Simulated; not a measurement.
LuPb2: stiffness from a series of strains

```
CELL_PARAMETERS angstrom
-1.85305 1.85305 6.56000
1.85305 -1.85305 6.56000
1.85305 1.85305 -6.56000
ATOMIC_POSITIONS crystal
Lu 0.00000 0.00000 0.00000
Pb 0.33300 0.33300 0.00000
Pb 0.66700 0.66700 0.00000
```

Atoms are numbered in the order listed.

The cell comes from COD entry 1522501, which wasn't checked; take it as a given geometry.

Spin–orbit coupling is left out, though it moves levels of the heavy atoms by tenths of an eV or more.

Method: DFT, PBEsol, all-electron LAPW, scalar-relativistic.

Settings: a Γ-centred 12×12×12 k mesh, Fermi–Dirac smearing of 0.05 eV, basis error target 1 meV/atom, no spin polarisation.

The strain is applied along the Cartesian axes of the cell as listed (the other components stay zero). Fractional coordinates are held (clamped ions).

σ is the change of stress from the unstrained cell, whose pressure is -3.69 GPa (positive in compression); in σ tension is positive, so slopes are stress–strain coefficients at that pressure. In a metal the k mesh adds noise.

Only quantities that a quadratic follows smoothly over the whole series are listed; rougher ones are left out.

```
εxx = εyy  σzz (GPa)  σxx (GPa)
  -0.0200      -1.42      -1.82
   0.0000       0.00       0.00
   0.0100       0.58       0.79
   0.0200       1.10       1.50
```

Fit the series and read off the stiffness at zero strain.

Least-squares fits y = p0 + p1 x + p2 x² to the rows give σzz (GPa): p1 = 62.9, p2 = -390; σxx (GPa): p1 = 83, p2 = -400. So C13 + C23 = 63 GPa and C11 + C12 = 83 GPa, for these axes.

One run, at εxx = εyy = -0.0100, is withheld. Predict its row.

The fits give -0.67, -0.87; the run gave -0.67, -0.87.

Cost: 5 timed runs behind this (inputs of 3 atoms) took 2.2 to 3.3 min of wall time each (median 2.4 min), on one thread of Arm Neoverse V1 or Intel Xeon Platinum 8375C (Ice Lake). Launch command: `dft run input.yaml --threads 1 --pin off --max-ram 4096MiB --backend cpu --events-out ev --progress --plain --runs-dir out`. The hosts were shared, and the program was a development build.
